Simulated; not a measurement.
MgTe (zinc blende, F-43m) under volume change, plane-wave PAW PBE, scaled uniformly.

```tsv
V (Å³/atom)	E − E(relaxed) (meV/atom)	P (GPa)	gap on the k-mesh (eV)
31.374	34.6	3.89	2.76
32.409	14.5	2.38	2.61
33.443	3.4	1.10	2.46
34.477	0.0	-0.01	2.33
35.511	3.2	-0.95	2.20
36.546	12.0	-1.76	2.08
37.580	25.6	-2.45	1.97
```

Task: What does a third-order Birch–Murnaghan fit give for V₀, B₀ and B′?

Result: V₀ = 34.47 Å³/atom, B₀ = 33.9 GPa, B′ = 4.2.

Task: How does the gap respond to pressure near equilibrium?

Result: dE_g/d ln V ≈ -4.4 eV, so dE_g/dP = −(dE_g/d ln V)/B₀ ≈ 130 meV/GPa (for the gap sampled on this mesh).

The cell was relaxed with PBE under the symmetry of its start. Scalar-relativistic: spin–orbit coupling is off unless named, which matters more the heavier the elements.

Potentials: the later of the program's two PAW sets.
